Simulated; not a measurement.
SiRu (CsCl type, Pm-3m) at seven volumes, the unnamed program at the LDA level (PAW), scaled uniformly. One row is withheld.

```json
[
 {"V (Å³/atom)": "11.015", "P (GPa)": "33.93"},
 {"V (Å³/atom)": "11.379", "P (GPa)": "20.63"},
 {"V (Å³/atom)": "11.742", "P (GPa)": "9.43"},
 {"V (Å³/atom)": "12.105", "P (GPa)": "0.00"},
 {"V (Å³/atom)": "12.468", "P (GPa)": "?"},
 {"V (Å³/atom)": "12.831", "P (GPa)": "-14.70"},
 {"V (Å³/atom)": "13.194", "P (GPa)": "-20.26"}
]
```

Task: Fit the shown pressures and predict the withheld one.

Result: P = (3/2)B₀(x^(7/2) − x^(5/2))[1 + (3/4)(B′ − 4)(x − 1)] with x = (V₀/V)^(2/3). Least squares on the six rows gives V₀ = 12.105 Å³/atom, B₀ = 288 GPa, B′ = 4.69. At V = 12.468, x = 0.9805 and P = -7.94 GPa. The run itself gave -7.92 GPa.

The first step of the workflow began from a Materials Project structure, measured or hypothetical; the Crystallography Open Database copy checked does not list it. Its standing as an ambient phase is unchecked. The LDA relaxation kept the symmetry of its start; its stability against distortions is not shown here. No spin polarisation was allowed.

Potentials: the later of the program's two PAW sets.
